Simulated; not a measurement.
Ta₂BN in space group R-3m (No. 166; Ta on 6c, N on 3b, B on 3a) under volume change, r²SCAN in a plane-wave PAW code, shape and atoms relaxed at each volume.

```csv
V (Å³/atom),E − E(relaxed) (meV/atom),P (GPa)
10.357,100.8,34.25
10.698,42.3,20.97
11.039,10.0,9.65
11.381,0.0,0.00
11.722,9.0,-8.24
12.064,34.3,-15.26
12.405,73.3,-21.24
```

What does a third-order Birch–Murnaghan fit give for V₀, B₀ and B′?

V₀ = 11.38 Å³/atom, B₀ = 297 GPa, B′ = 4.3.

The start of the workflow was typed in or built on a structure type; neither database checked (COD, Materials Project) lists it. Whether it is the stable phase at ambient conditions was not checked. Symmetry was held in the r²SCAN relaxation; whether a distortion lowers the energy is not shown. The run is not spin-polarised. Spin–orbit coupling is left out wherever it is not named.

Potentials: the earlier of the program's two PAW sets. The files were generated under PBE; for other functionals the program regenerates the frozen cores, and for LDA and PBEsol the local potential too.
